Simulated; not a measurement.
According to DFT-PBEsol with PAW potentials, AlPt$_{3}$C in the anti-perovskite structure (Pm-3m) relaxes to a = 4.133 Å. Al has 12 nearest neighbours from 2.92 Å (cuboctahedral); C has 6 nearest neighbours from 2.07 Å (octahedral). Against the elements it lies at 0.19 eV/atom, with no fitted shifts.

Electronic character: metallic (no gap). Gap from PBEsol with spin–orbit coupling: none (metallic).

An equation-of-state fit gives a bulk modulus of 229 GPa. The relaxed-ion elastic constants in GPa are C11 = 331, C12 = 179, C44 = -15.7. The highest mode at Γ lies at 439 cm⁻¹.

The start of the workflow was typed in or built on a structure type; neither database checked (COD, Materials Project) lists it. Its standing as an ambient phase is unchecked. Symmetry was held in the PBEsol relaxation. At this level the phase is dynamically unstable (imaginary phonons). No spin polarisation was allowed. Its formation energy is positive at this level, so it is unstable against the elements; with a negative C44 and imaginary phonons, the cubic cell is not metastable either. As this level gives no gap, shear constants depend on the k-mesh and smearing (Fermi–Dirac, 0.1 eV here). As this level gives no gap, phonon frequencies hold no LO–TO term and depend on the k-mesh and smearing (Fermi–Dirac, 0.1 eV here). The references are the lowest solids computed at this level, not always the standard phases. Scalar-relativistic: spin–orbit coupling is off unless named, which matters more the heavier the elements.

Potentials: the earlier of the program's two PAW sets. The files were generated under PBE; for other functionals the program regenerates the frozen cores, and for LDA and PBEsol the local potential too.
